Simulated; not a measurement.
In2O3:
```
In2O3
1.0
    3.39669     0.00000     0.00000
   -1.69835     2.94162     0.00000
    0.00000     0.00000     5.96477
In O
2 3
Cartesian
  1.69835   0.98054   4.54565
  0.00000   1.96108   1.41912
  1.69835   0.98054   2.07401
  0.00000   1.96108   3.89076
  0.00000   0.00000   0.00000
```

Relaxed with LDA. Special points in fractions of this cell's reciprocal vectors: Γ (0.000, 0.000, 0.000); M (0.500, 0.000, 0.000); K (0.333, 0.333, 0.000); A (0.000, 0.000, 0.500); L (0.500, 0.000, 0.500); H (0.333, 0.333, 0.500).

Question: List the band energies nearest the valence-band maximum at these points for the unnamed program at the LDA level (PAW).

Answer: In eV from the valence-band maximum; about four levels below and three above (degenerate sets whole), none deeper than 8.9 eV; points with the same levels are listed once.

```
k                          below                above
-  -----------------------------  -------------------
Γ  -1.14 -1.14 -0.58 -0.58 -0.08       0.84 5.27 6.09
M        -1.42 -1.09 -0.61 -0.32       3.99 6.33 7.24
K   -3.35 -3.35 -0.27 -0.27 0.00       5.87 5.87 8.70
A        -0.82 -0.82 -0.71 -0.71       3.04 4.03 5.64
L        -1.92 -1.29 -0.25 -0.01       4.42 6.17 6.54
H  -2.27 -2.27 -1.04 -1.04 -0.53  5.94 5.94 9.08 9.08
```

Space group P-3m1 (La2O3 or Ni2Al3 type). The start of the workflow was typed in or built on a structure type; neither database checked (COD, Materials Project) lists it. It is not the phase usual at ambient conditions (space group No. 206). Symmetry was held in the LDA relaxation; whether a distortion lowers the energy is not shown. The volume moved by -27 % from the start of the relaxation. The start was a stack of separate layers; in the relaxation they closed up and bonded to each other through In–O contacts, so the crystal shown is no longer a layered one. Scalar-relativistic: spin–orbit coupling is off unless named, which matters more the heavier the elements.

Potentials: the earlier of the program's two PAW sets. The files were generated under PBE; for other functionals the program regenerates the frozen cores, and for LDA and PBEsol the local potential too.
